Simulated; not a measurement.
Here is an unrelaxed guess for Mg₃CdO₄.

```
Mg Cd O
1.0
     3.40077    0.00000    0.00000
     0.00000    3.40077    0.00000
     0.00000    0.00000    9.61884
Mg Cd O
3 1 4
Direct
  0.50000 0.50000 0.25000
  0.00000 0.00000 0.50000
  0.50000 0.50000 0.75000
  0.00000 0.00000 0.00000
  0.00000 0.00000 0.25000
  0.50000 0.50000 0.50000
  0.00000 0.00000 0.75000
  0.50000 0.50000 0.00000
```

Theory: DFT PBE, scalar-relativistic, plane waves, PAW. Settings: cutoff 420 eV, Γ-centred mesh 6×6×2 on the computed 8-atom cell, Gaussian smearing of 0.10 eV; no spin polarisation.

Formation energies are uncorrected and refer to the elements' standard structures at the same level (O₂ as a molecule).

**Question.** How far from equilibrium is it?

**Answer.** The pressure is -20.2 GPa (the mean over three directions, positive in compression), the largest force is 0.79 eV/Å, and the energy is −1.91 eV/atom against the elements. The shortest distance is 2.40 Å.

**Question.** How much does it gain on relaxing, and where does it end?

**Answer.** Relaxing gains about 0.26 eV/atom in 13 ionic steps and ends at −2.176 eV/atom on the finer mesh. The symmetry stays P4/mmm (No. 123). The volume per atom shrinks by 21.8 %, from 13.9 to 10.9 Å³. The shortest distance goes from 2.40 Å (Cd–O and Mg–O) to 2.06 Å (Mg–O). Conventional cell: a = 3.135 Å, c = 8.848 Å. Mg on a site of symmetry 4mm has 6 O at 2.10–2.32 Å; Cd has 4 O at 2.22 Å and 2 O at 2.36 Å; O on a site of symmetry 4mm is surrounded by 1 Mg at 2.06 Å, 4 Mg at 2.22 Å and 1 Cd at 2.36 Å; 3 more sites not described.

The last run used a 10×10×4 mesh (in the run's order of axes) for its 8-atom cell and Gaussian smearing of 0.02 eV. The relaxation can't lower the symmetry of the start. A structure relaxed within its symmetry needn't be a true minimum.

Wall time of the runs with 8 atoms in the input, where recorded: PBE single point, 10 s; PBE cell relaxation (2 runs), 1.8 to 2.1 min each. They ran on one thread of Intel Xeon at 2.5 GHz (Skylake/Cascade Lake). Launch command: `dft run input.yaml --threads 1 --pin off --max-ram 2560MiB --backend cpu --events-out ev --progress --plain --runs-dir out`. Each time covers all that its run computed. The hosts were shared with other jobs. The program was a development build.
